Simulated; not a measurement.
A run. Input:

Input:
```yaml
crystal:
  lattice:
    - [0.0, 1.7657326858, 1.7657326858]
    - [1.7657326858, 0.0, 1.7657326858]
    - [1.7657326858, 1.7657326858, 0.0]
  atoms:
    - { symbol: C, position: [0.0, 0.0, 0.0] }
    - { symbol: C, position: [0.25, 0.25, 0.25] }
kpoints:
  mp_grid: { grid: [13, 13, 13] }
basis: { xc_grid: 2 }
hamiltonian:
  xc: lda
  pseudopotentials: { paw: { folder: ./paw }, kind: paw }
scf:
  occupations: { method: gaussian, width: 0.01 }
relax:
  f_tol: 0.01
  max_steps: 60
  cell: { stress_tol: 0.03 }
output: { eigenvalues: true }
```

Output (shortened):

```
Pseudopotential: C, paw, valence charge 4
Functional definition: SPW92
Crystal: 2 atoms, lattice volume = 11.010 Å³
Basis set: ecut = 420 eV, 181 PW (Γ), exchange–correlation on 36×36×36 points (8 copies of the dense FFT grid, shifted against one another)
Bands: 8, of which v1, the nominal top of the filled ones, is band 4 counted from 1 (3 counted from 0)
Symmetry: 48 space group operations
Space group: Fd-3m (ITA 227), of the structure as read, at distance tolerance 2.2e-5 Å
k-points: 84 of 2197
SCF iter   1: F=—  HF=-486.720076 eV  |F-HF|=—  |Δ(HF+E_count)|=         —  Δρ=1.47e-1  dr2=1.69e0  ethr=3.10e-3  ⟨swp⟩=5.0  Hψ=4389  notcnv=0
preconditioner: auto → none
SCF iter   2: F=—  HF=-486.096522 eV  |F-HF|=—  |Δ(HF+E_count)|=   6.24e-1  Δρ=6.08e-2  dr2=2.74e-1  ethr=3.10e-3  ⟨swp⟩=2.7  Hψ=1956  notcnv=0
SCF iter   3: F=—  HF=-485.990300 eV  |F-HF|=—  |Δ(HF+E_count)|=   1.06e-1  Δρ=3.80e-3  dr2=5.11e-4  ethr=3.10e-3  ⟨swp⟩=2.3  Hψ=1334  notcnv=0
SCF iter   4: F=—  HF=-485.990488 eV  |F-HF|=—  |Δ(HF+E_count)|=   1.88e-4  Δρ=1.61e-4  dr2=9.12e-7  ethr=6.39e-6  ⟨swp⟩=3.1  Hψ=1360  notcnv=0
SCF iter   5: F=—  HF=-485.990490 eV  |F-HF|=—  |Δ(HF+E_count)|=   2.05e-6  Δρ=1.96e-5  dr2=1.05e-8  ethr=1.14e-8  ⟨swp⟩=1.0  Hψ=674  notcnv=0
SCF iter   6: F=-485.990490 eV  HF=-485.990490 eV  |F-HF|=9.78e-12  |Δ(HF+E_count)|=   4.88e-9  Δρ=7.85e-7  dr2=2.39e-11  ethr=1.31e-10  ⟨swp⟩=1.8  Hψ=2068  notcnv=0
SCF 1 converged in 6 iterations: F = -485.990490 eV  dr2 = 2.39e-11
relax step   1: F+E_penalty+E_count = -485.99049022 eV  Δ(F+E_penalty+E_count) = +0.000e0 eV  max|allowed force component| = 6.476e-17 eV/Å  Δτ_max = 0.0000 Å  P = -0.008 GPa  Ω = 11.010 Å³  (6 SCF iters, dr2 threshold 1.00e-7 eV, accepted)
Crystal: 2 atoms, lattice volume = 11.010 Å³
iter 1 solved again at ethr=1.65e-8 eV; its pass at ethr=3.10e-3 eV (dr2=1.32e-6 eV) is discarded
SCF iter   1: F=—  HF=-485.990490 eV  |F-HF|=—  |Δ(HF+E_count)|=         —  Δρ=7.91e-7  dr2=2.20e-11  ethr=1.65e-8  ⟨swp⟩=3.4  Hψ=6436  notcnv=0
preconditioner: auto → none
iter 2 did not close the SCF: its close was put off for the readings that it lacked (scf_convergence_deferred on its scf_iter line)
SCF iter   2: F=-485.990490 eV  HF=-485.990490 eV  |F-HF|=2.22e-12  |Δ(HF+E_count)|=  1.84e-10  Δρ=3.61e-7  dr2=4.99e-12  ethr=1.00e-12  ⟨swp⟩=2.3  Hψ=993  notcnv=0
iter 3 did not close the SCF: its close was put off for the readings that it lacked (scf_convergence_deferred on its scf_iter line)
SCF iter   3: F=-485.990490 eV  HF=-485.990490 eV  |F-HF|=1.71e-13  |Δ(HF+E_count)|=  1.42e-12  Δρ=4.24e-8  dr2=1.49e-13  ethr=1.00e-12  ⟨swp⟩=1.0  Hψ=672  notcnv=0
iter 4 did not close the SCF: its close was put off for the readings that it lacked (scf_convergence_deferred on its scf_iter line)
SCF iter   4: F=-485.990490 eV  HF=-485.990490 eV  |F-HF|=5.68e-14  |Δ(HF+E_count)|=  1.14e-13  Δρ=2.21e-8  dr2=3.37e-14  ethr=1.00e-12  ⟨swp⟩=1.0  Hψ=672  notcnv=0
iter 5 did not close the SCF: its close was put off for the readings that it lacked (scf_convergence_deferred on its scf_iter line)
SCF iter   5: F=-485.990490 eV  HF=-485.990490 eV  |F-HF|=1.71e-13  |Δ(HF+E_count)|=  5.68e-14  Δρ=6.08e-9  dr2=2.32e-15  ethr=1.00e-12  ⟨swp⟩=1.0  Hψ=672  notcnv=0
SCF iter   6: F=-485.990490 eV  HF=-485.990490 eV  |F-HF|=1.14e-13  |Δ(HF+E_count)|=  1.14e-13  Δρ=2.03e-9  dr2=1.99e-16  ethr=1.00e-12  ⟨swp⟩=1.8  Hψ=1834  notcnv=0
SCF 2 converged in 6 iterations: F = -485.990490 eV  dr2 = 1.99e-16
relax step   2: F+E_penalty+E_count = -485.99049022 eV  Δ(F+E_penalty+E_count) = -1.137e-12 eV  max|allowed force component| = 2.255e-17 eV/Å  Δτ_max = 0.0000 Å  P = -0.008 GPa  Ω = 11.010 Å³  stress off target by 8.24e-3 GPa  SCF on the basis re-selected at …
basis re-selected at this cell: Δ(F+E_penalty+E_count) = -1.137e-12 eV, ΔP =  0.000 GPa vs the last step
the relaxation is at rest under the 48 symmetry operations that the run kept from its start: a minimum is not shown …
SCF converged after 6 iterations
Stability not checked: this state was not tested for a lower state beside it, because too few of the mixer's solves of this state at the end of the SCF gave a …
Free energy (F): -485.990490 eV
Harris-Foulkes:  -485.990490 eV  (|F-HF|=1.14e-13)
Internal energy: -485.990490 eV  (E = F + TS)
E sigma→0 (E₀):  -485.990490 eV
Fermi energy:    15.731763 eV
--- Per-component energies (eV) ---
  E_band       = 36.334617
  E_kinetic    = 181.636335
  E_local      = -109.826630  (includes V_loc(G=0)·N_el)
  E_nonlocal   = 48.022961
  E_hartree    = 25.831121
  E_xc         = -95.202653
  E_vxc        = -117.918579  (∫ρ·V_xc dr)
  E_paw        = -185.140293  (= ΣΔE_a)
  E_vpaw       = -17.241749  (= ΣTr[D̂ρ^β])
  E_aug_tail   = 0.000038  (compensation charges beyond the density's cutoff)
  E_ewald      = -351.437033
  E_core_change = 0.125665  (= ΣΔE_core)
  E_smearing   =  0.000000  (= −TS)
  E_closure    =  0.000000  (closes the sum)
  Σ components = -485.990490   (vs F -485.990490, Δ=0.00e0)
  [band-id]    e_kinetic+e_local+e_nonlocal+2·e_hartree+e_vxc+e_vpaw+e_augmentation_tail = 36.334617   (vs E_band 36.334617, Δ=-1.14e-7)
--- Forces (eV/Å), atoms counted from 1 ---
  atom   1  C      0.00000000     0.00000000     0.00000000
  atom   2  C      0.00000000     0.00000000     0.00000000
  max |Σ_I F_I| component: 3.70e-17 eV/Å
--- Stress (GPa, compression-positive) ---
       -0.008244       0.000000       0.000000
        0.000000      -0.008244       0.000000
        0.000000       0.000000      -0.008244
  P = ⅓ Tr σ = -0.0082 GPa (-0.082 kbar)
--- Band table (eV; the first three rows and the last of 84) ---
  k-point 0: bands = ["-8.1014", "13.6386", "13.6386", "13.6386", "19.2618", "19.2618", "19.2618", "27.7962"]
  k-point 1: bands = ["-7.9345", "12.5569", "13.3499", "13.3499", "19.6355", "19.6355", "19.9208", "27.8897"]
  k-point 2: bands = ["-7.4348", "10.2598", "12.7010", "12.7010", "20.4803", "20.4803", "21.0315", "28.1593"]
  k-point 83: bands = ["0.8547", "2.3266", "4.6926", "5.6959", "23.7714", "23.9738", "26.1175", "27.3089"]
--- Relaxed structure (1 steps of the walk, 1 accepted, 1 SCFs on fresh bases) ---
  F+E_penalty+E_count = -485.99049022 eV   max|allowed force component| = 2.255e-17 eV/Å   (the final SCF, on the basis selected at the relaxed cell)
  cell:  # Å, volume = 11.0104 Å³
    - [0.0, 1.7657326858, 1.7657326858]
    - [1.7657326858, 0.0, 1.7657326858]
    - [1.7657326858, 1.7657326858, 0.0]
  atoms:
    - { symbol: C, position: [0.0, 0.0, 0.0] }
    - { symbol: C, position: [0.24999999999999997, 0.24999999999999997, 0.24999999999999997] }
```

Cost: roughly 1.9 core-seconds on shared cores.

Symmetry was held in the LDA relaxation.

Potentials: the earlier of the program's two PAW sets. The files were generated under PBE; for other functionals the program regenerates the frozen cores, and for LDA and PBEsol the local potential too.

The program is a plane-wave DFT code.
